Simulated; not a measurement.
Is this Zn4SO3 stable against decomposition?

These are results of DFT PBE, scalar-relativistic, plane waves, PAW, not measurements. All cells share a 420 eV cutoff and Γ-centred k meshes spaced at most about 0.3 Å⁻¹ (2π included). No spin polarisation.

The zero of energy is the elements' standard structures at the same level (O₂ as a molecule); no fitted shifts are applied.

Temperature and zero-point effects are left out. The reference form of S is held partly by dispersion forces, which this level lacks.

The competitors are the elements and 13 reference phases of this chemical system (from databases or known types, among them S3O4, S8O, SO2, SO3, SO4, Zn3S2O9, Zn5O12, ZnO), relaxed at the same level; other known phases may be missing.

The candidate was reached from: S and O ordered on rock salt sites.

Space group P4/mmm (No. 123). a = 3.324 Å, b = 3.324 Å, c = 8.692 Å, α = 90.00°, β = 90.00°, γ = 90.00°
```
atom  site  symmetry       x       y       z
  Zn    2g       4mm  0.0000  0.0000  0.7744
  Zn    1c     4/mmm  0.5000  0.5000  0.0000
  Zn    1d     4/mmm  0.5000  0.5000  0.5000
   S    1b     4/mmm  0.0000  0.0000  0.5000
   O    1a     4/mmm  0.0000  0.0000  0.0000
   O    2h       4mm  0.5000  0.5000  0.2321
```

**Question.** Where does it stand against these competitors?

**Answer.** Not stable. Its formation energy is -0.955 eV/atom. The lowest competing mixture at this composition is this:

| phase | space group | source | share of atoms | ΔE_f (eV/atom) |
| --- | --- | --- | --- | --- |
| ZnO | P6_3mc (No. 186) | COD | 0.7500 | -1.424 |
| ZnS | F-43m (No. 216) | COD | 0.2500 | -0.822 |

The mixture lies at -1.274 eV/atom, and the candidate lies 0.32 eV/atom above it. The candidate matches no cell in the subsets of the Crystallography Open Database and the Materials Project at hand. The margin is far too high for a likely synthesis.
